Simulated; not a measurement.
BeSe (zinc blende)

```xyz
2
Lattice="0.0000 2.5809 2.5809 2.5809 0.0000 2.5809 2.5809 2.5809 0.0000" Properties=species:S:1:pos:R:3 pbc="T T T"
Se     3.8714     3.8714     3.8714
Be     0.0000     0.0000     0.0000
```

The volume is varied about the relaxed value V₀ at fixed cell shape. Symmetry pins the atoms to their sites.

The numbers are results of r2SCAN (plane waves to 500 eV, PAW, scalar-relativistic), not measurements. k mesh 11×11×11 (Γ-centred), Fermi-Dirac smearing 0.05 eV. Compression counts positive. BeSe was relaxed with its symmetry unable to fall.

At one point of the scan the stress tensor (GPa) is:

```
    8.2      0.0      0.0
    0.0      8.2      0.0
    0.0      0.0      8.2
```

**Question.** Which point is it?
(A) V/V₀ = 0.967
(B) V/V₀ = 0.933
(C) V/V₀ = 0.950
(D) V/V₀ = 0.917

**Answer.** D, V/V₀ = 0.917

(Under strain, the slope of the energy per volume gives the stress and its curvature an elastic modulus.)
